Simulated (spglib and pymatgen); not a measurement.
**As$_{2}$Ru in Pnnm**

```cif
data_As4Ru2
_chemical_formula_sum 'As4 Ru2'
_space_group_name_H-M_alt 'Pnnm'
_space_group_IT_number 58
_space_group_name_Hall '-P 2 2n'
_cell_length_a 5.43556
_cell_length_b 6.20595
_cell_length_c 3.00115
_cell_angle_alpha 90.000
_cell_angle_beta 90.000
_cell_angle_gamma 90.000
loop_
_atom_site_label
_atom_site_type_symbol
_atom_site_symmetry_multiplicity
_atom_site_Wyckoff_symbol
_atom_site_fract_x
_atom_site_fract_y
_atom_site_fract_z
_atom_site_occupancy
As1 As 4 g 0.17078 0.36635 0.00000 1
Ru1 Ru 2 a 0.00000 0.00000 0.00000 1
```

### Question
How many optical modes are there at Γ, of which symmetry, and which show in IR and Raman spectra?

### Answer
Point group mmm, 6 atoms in the primitive cell, 18 modes. Γ = 2Ag + 2B1g + B2g + B3g + 2Au + 2B1u + 4B2u + 4B3u. Acoustic: B1u + B2u + B3u. IR active: B1u + 3B2u + 3B3u. Raman active: 2Ag + 2B1g + B2g + B3g. Silent: 2Au. (Labels as in phonopy's character tables, standard setting.)

Structure: Materials Project mp-766, relaxed with DFT. (spglib and pymatgen; tolerance 0.01 Å.)
